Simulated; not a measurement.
An input:

Input:
```yaml
crystal:
  lattice:
    - [3.484428718, 0.0, 0.0]
    - [0.0, 3.484428718, 0.0]
    - [0.0, 0.0, 8.5744050222]
  atoms:
    - { symbol: La, position: [0.0, 0.5, 0.6724715587] }
    - { symbol: La, position: [0.5, 0.0, 0.3275284413] }
    - { symbol: Si, position: [0.0, 0.0, 0.0] }
    - { symbol: Si, position: [0.5, 0.5, 0.0] }
    - { symbol: O, position: [0.5, 0.0, 0.6096770865] }
    - { symbol: O, position: [0.0, 0.5, 0.3903229135] }
kpoints:
  mp_grid: { grid: [12, 12, 5] }
basis: { xc_grid: 2 }
hamiltonian:
  xc: pbesol
  pseudopotentials: { paw: { folder: ./paw }, kind: paw }
scf:
  occupations: { method: gaussian, width: 0.05 }
relax:
  f_tol: 0.002
  max_steps: 60
  cell: { stress_tol: 0.015 }
output: { eigenvalues: true }
```

Problem. How many symmetry operations and irreducible k-points will the run report?

Solution. 16 operations, 84 of 720 k-points.

Problem. With a cutoff of 420 eV, how many plane waves at Γ?

Solution. 2041.

It took very roughly 4 core-minutes on shared server cores.

Space group P4/nmm. The start of the workflow was typed in or built on a structure type; neither database checked (COD, Materials Project) lists it. Whether it is the stable phase at ambient conditions was not checked. The cell was relaxed with PBEsol under the symmetry of its start; whether a distortion lowers the energy is not shown. Spin–orbit coupling is left out wherever it is not named.

Potentials: the earlier of the program's two PAW sets. The files were generated under PBE; for other functionals the program regenerates the frozen cores, and for LDA and PBEsol the local potential too.

The program is a plane-wave DFT code.
